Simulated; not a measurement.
BaTe:
```cif
data_BaTe
_chemical_formula_sum 'Ba1 Te1'
_space_group_name_H-M_alt 'P 1'
_space_group_IT_number 1
_cell_length_a 4.85527
_cell_length_b 4.85527
_cell_length_c 4.85527
_cell_angle_alpha 60.000
_cell_angle_beta 60.000
_cell_angle_gamma 60.000
loop_
_space_group_symop_operation_xyz
  'x, y, z'
loop_
_atom_site_label
_atom_site_type_symbol
_atom_site_fract_x
_atom_site_fract_y
_atom_site_fract_z
_atom_site_occupancy
Ba1 Ba 0.00000 0.00000 0.00000 1
Te1 Te 0.50000 0.50000 0.50000 1
```

Relaxed with LDA.

Decompose the optical modes at the zone centre into irreducible representations, and say which are infrared and Raman allowed.

Point group m-3m: Γ_opt = T1u. Infrared: T1u. Raman: none.

Assign frequencies (DFPT, LDA (plane waves, PAW); without the LO–TO term).

T1u 99 cm⁻¹.

Space group Fm-3m (rock salt). The LDA relaxation kept the symmetry of its start; of distortions, only those at the zone centre were tested. Scalar-relativistic: spin–orbit coupling is off unless named, which matters more the heavier the elements.

Potentials: the later of the program's two PAW sets.
